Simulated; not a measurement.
Starting cell, PbI2 (CdI2 type):

```xyz
3
Lattice="4.4397 0.0000 0.0000 -2.2198 3.8449 0.0000 0.0000 0.0000 6.7420" Properties=species:S:1:pos:R:3 pbc="T T T"
Pb     0.0000     0.0000     0.0000
I      0.0000     2.5632     1.8894
I      2.2198     1.2816     4.8526
```

In this cell atom 3 (I, nearest neighbour Pb at 3.184 Å; its periodic images, 4.4 Å or more away, move with it) is moved by s along Cartesian z, unit vector (0.000, 0.000, 1.000); all other atoms and the cell stay fixed.

Calculation: PBEsol-D3(BJ) (plane waves to 420 eV, PAW, scalar-relativistic). k mesh 7×7×4 (Γ-centred), Fermi-Dirac smearing 0.05 eV. Energies are smeared free energies. Compression counts positive. PbI2 was relaxed with its symmetry unable to fall. Spin-orbit coupling is left out, though I and Pb are heavy. The PAW data are the program's earlier set. The zero of ΔE is the undisplaced structure.

### Question
Predict the ΔE (meV/cell) and P (GPa) at s (Å) = -0.320, -0.256, -0.192, 0.256, 0.320.

### Answer
```csv
s (Å),ΔE (meV/cell),P (GPa)
-0.320,181.8,-1.51
-0.256,119.0,-1.32
-0.192,68.4,-1.07
0.256,134.8,2.14
0.320,212.8,2.80
```

(For displaced atoms, the force is minus the slope of the energy, and its curvature is a force constant, which sets phonon frequencies.)
